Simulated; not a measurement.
MgS (rock salt)

```xyz
4
Lattice="0.0000 5.2297 5.2297 2.6149 0.0000 2.6149 2.6149 2.6149 0.0000" Properties=species:S:1:pos:R:3 pbc="T T T"
Mg     2.6149     2.6149     2.6149
Mg     2.6149     5.2297     5.2297
S      0.0000     0.0000     0.0000
S      2.6149     2.6149     5.2297
```

The atoms are displaced by Q × the pattern below (from a DFPT mode at L = (0.5, 0.0, 0.0), largest move 1; Q in Å), at fixed cell. (q is in reciprocal vectors of the primitive cell; the cell shown is doubled to hold the pattern.)

```csv
atom,x,y,z
Mg1,-0.577,0.577,0.577
Mg2,0.577,-0.577,-0.577
```

Atoms not listed stay in place.

All values below come from PBE (plane waves to 420 eV, PAW, scalar-relativistic). k mesh 11×11×11 (Γ-centred), Fermi-Dirac smearing 0.05 eV. E stands for the smeared free energy. MgS was relaxed with its symmetry unable to fall. The relaxation of MgS began in P3_121 and ended in this group. The zero of ΔE is the undisplaced structure.

| Q (Å) | ΔE (meV/cell) |
|---|---|
| -0.280 | 875 |
| -0.187 | 391 |
| -0.093 | 98 |
| 0.000 | 0 |
| 0.093 | 98 |
| 0.187 | 391 |
| 0.280 | 875 |

### Question
Which DFPT wavenumber at L = (0.5, 0.0, 0.0) belongs to this mode?
A) 169 cm⁻¹
B) 291 cm⁻¹
C) 355 cm⁻¹

### Answer
C, 355 cm⁻¹. The curvature of the scan gives 355 cm⁻¹

(A displaced cell: forces are minus the slopes of the energy, force constants its curvatures, and phonons follow from these.)
